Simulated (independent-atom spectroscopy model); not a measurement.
Calculated thin-foil intensities (RBEB ionisation, xraylib yields and rates) for an ideal detector. Only a fixed set of main lines is modelled (Kα, Kβ; from Sc Lℓ, Lη, Lα, Lβ1-4,6,15, Lγ1-3; from Gd Mα and Mβ, which are rough), and Siegbahn partners within 80 eV are merged at their weighted mean. Lines under 0.5 % are left out. Conditions: 300 keV beam, spectrum up to 20 keV.

Question: Every element of the compound shows at least one peak. Which elements are present, and in what ratio?

| energy (keV) | relative intensity |
| --- | --- |
| 0.678 | 1.2 |
| 0.776 | 13.1 |
| 0.791 | 3.8 |
| 0.866 | 0.73 |
| 1.686 | 3.9 |
| 1.762 | 1.5 |
| 1.922 | 100.0 |
| 1.996 | 42.7 |
| 2.035 | 0.61 |
| 2.068 | 6.4 |
| 2.078 | 0.51 |
| 2.347 | 0.87 |
| 2.422 | 53.5 |
| 2.525 | 27.3 |
| 6.925 | 16.7 |
| 7.649 | 2.3 |
| 9.419 | 1.8 |
| 10.731 | 3.5 |
| 10.839 | 30.8 |
| 12.691 | 1.6 |
| 12.976 | 6.6 |
| 13.024 | 11.8 |
| 13.211 | 1.7 |
| 14.933 | 60.8 |
| 15.248 | 2.4 |
| 16.734 | 9.8 |
| 17.013 | 1.3 |

In this model the signal per atom, relative to the largest, is 0.624 for the peak at 6.925, 0.623 for the peak at 1.922, 1.00 for the peak at 2.422.

Answer: Y₆CoBi₂. Assignments: 0.678 Co Lℓ, 0.776 Co Lα1,2, 0.791 Co Lβ1, 0.866 Co Lβ3,4, 1.686 Y Lℓ, 1.762 Y Lη, 1.922 Y Lα1,2, 1.996 Y Lβ1, 2.035 Y Lβ6, 2.068 Y Lβ3,4, 2.078 Y Lβ2,15, 2.347 Y Lγ2,3, 2.422 Bi Mα1,2, 2.525 Bi Mβ, 6.925 Co Kα1,2, 7.649 Co Kβ1,3, 9.419 Bi Lℓ, 10.731 Bi Lα2, 10.839 Bi Lα1, 12.691 Bi Lβ4, 12.976 Bi Lβ2,15, 13.024 Bi Lβ1, 13.211 Bi Lβ3, 14.933 Y Kα1,2, 15.248 Bi Lγ1, 16.734 Y Kβ1,3, 17.013 Y Kβ2. Intensity over signal per atom gives Co 16.7/0.624 ≈ 27, Y 100.0/0.623 ≈ 160, Bi 53.5/1.00 ≈ 53, in the ratio 1 : 6 : 2.
